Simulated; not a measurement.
The porous framework SIFSIX-3-Cd, Cd(pyrazine)2(SiF6), with one CO2 molecule per cell (C9H8CdF6N4O2Si) in space group P4/mmm (No. 123; Pearson symbol tP31) at seven volumes, DFT-PBE+D3(BJ) with PAW potentials, shape and atoms relaxed at each. One row is withheld.

```
V (Å³/atom)  P (GPa)  gap on the k-mesh (eV)
-----------  -------  ----------------------
12.912          2.88                    2.14
13.337          1.74                    2.28
13.763          0.77                    2.40
14.189          0.00                    2.52
14.614         -0.64                    2.62
15.040             ?                       ?
15.466         -1.55                    2.81
```

Fit the shown pressures and predict the withheld one.

P = (3/2)B₀(x^(7/2) − x^(5/2))[1 + (3/4)(B′ − 4)(x − 1)] with x = (V₀/V)^(2/3). Least squares on the six rows gives V₀ = 14.188 Å³/atom, B₀ = 23.2 GPa, B′ = 5.87. At V = 15.040, x = 0.9619 and P = -1.14 GPa. The run itself gave -1.15 GPa.

Do the same for the gap.

A parabola in y = ln(V/V₀) gives E_g = 2.52 + (3.7)y + (-3)y² eV; at y = 0.0583 that is 2.72 eV. The run gave 2.72 eV.

The cell is a constructed one: the SIFSIX-3 framework built with Cd and loaded with CO2; neither database checked (COD, Materials Project) lists it. Whether it is the stable phase at ambient conditions was not checked. Symmetry was held in the PBE+D3(BJ) relaxation; whether a distortion lowers the energy is not shown. Scalar-relativistic: spin–orbit coupling is off unless named, which matters more the heavier the elements.

Potentials: the later of the program's two PAW sets.
